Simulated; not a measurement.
Here is the system:

KCl:
```
CELL_PARAMETERS angstrom
      0.00000     3.14652     3.14652
      3.14652     0.00000     3.14652
      3.14652     3.14652     0.00000
ATOMIC_POSITIONS crystal
  K  0.00000 0.00000 0.00000
  Cl 0.50000 0.50000 0.50000
```

This is the r²SCAN-relaxed structure.

Question: All from plane-wave PAW r²SCAN, unless another level is named. Predict the Bader charges.

Answer: K +0.85, Cl -0.85 e.

Question: What about the Born charges (a third of the trace)?

Answer: K +1.11, Cl -1.11 e.

Question: And the electronic dielectric constant ε∞ (DFPT)?

Answer: 2.25.

Space group Fm-3m (rock salt). The r²SCAN relaxation kept the symmetry of its start; phonons on a q-mesh show no instability.

Potentials: the later of the program's two PAW sets.
